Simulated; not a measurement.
Formation energies at 0 K from r²SCAN (plane waves, PAW), against the elements in the same set-up, with no fitted corrections:

```
phase                                                   ΔH_f (eV/atom)
------------------------------------------------------  --------------
CoGe2, Cmce (Co on 8d, Ge on 8f, Ge on 8e)                      -0.012
Co3Ge2, P-6m2 (Co on 2i, Co on 1b, Ge on 1a, Ge on 1d)           0.025
Co2Ge, Pnma (Co on 4c, Co on 4c, Ge on 4c)                       0.011
```

Question: Is CoGe, C2/m (Pearson symbol mS16) stable against these phases and the elements? Estimate its formation energy too.

Answer: Its ΔH_f is -0.049 eV/atom. The lowest competing mixture is 0.75 CoGe2 + 0.25 Co (fractions of atoms) at -0.009 eV/atom, so it lies 40 meV/atom below it and is stable within this set. The full set behind this holds at least three quarters of the ordered compounds of these elements in the selection from the Crystallography Open Database that was checked; others could change the result.

Spin orders computed, not proven ground states: Co3Ge2, P-6m2 (Co on 2i, Co on 1b, Ge on 1a, Ge on 1d) ferromagnetic; Co2Ge, Pnma (Co on 4c, Co on 4c, Ge on 4c) ferromagnetic. Standing as an ambient phase not checked: CoGe, C2/m (Pearson symbol mS16); CoGe2, Cmce (Co on 8d, Ge on 8f, Ge on 8e); Co3Ge2, P-6m2 (Co on 2i, Co on 1b, Ge on 1a, Ge on 1d); Co2Ge, Pnma (Co on 4c, Co on 4c, Ge on 4c). All cells were relaxed under the symmetry of their starts (and spin orders); stability against distortions was not tested throughout. Rows with no word on spin ran without spin polarisation. Spin–orbit coupling is left out wherever it is not named.

Potentials: the later of the program's two PAW sets.

Formation energies count from ferromagnetic fcc Co and diamond-structure Ge at the same level. Cobalt's ground state at low temperature is hcp, not fcc, so formation energies against hcp Co would differ somewhat, which matters most for the values near zero.
